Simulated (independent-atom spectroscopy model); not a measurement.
Calculated for a thin film: kinematic factor at the mean atomic weight, Rutherford cross section in the laboratory frame with L'Ecuyer screening, area = atoms × cross section. Energy loss, isotope splitting and nuclear resonances are left out, resolution is ideal, and atoms about as light as the ion give no peak. Conditions: 2.3 MeV ⁴He ions, scattering angle 170°.

Problem. Which composition gives this spectrum?

```
energy (keV)  relative intensity
        1754                 5.2
        1831                 3.2
        2100               100.0
```

In this model the signal per atom, relative to the largest, is 0.156 for the peak at 1754, 0.191 for the peak at 1831, 1.00 for the peak at 2100.

A. LuGa₂Ni₃
B. LuGa₂Ni
C. Lu₆GaNi₂
D. LuGaNi₂

Solution. C. Assignments: 1754 Ni, 1831 Ga, 2100 Lu. Intensity over signal per atom gives Ni 5.2/0.156 ≈ 33, Ga 3.2/0.191 ≈ 17, Lu 100.0/1.00 ≈ 100, in the ratio 2 : 1 : 6.
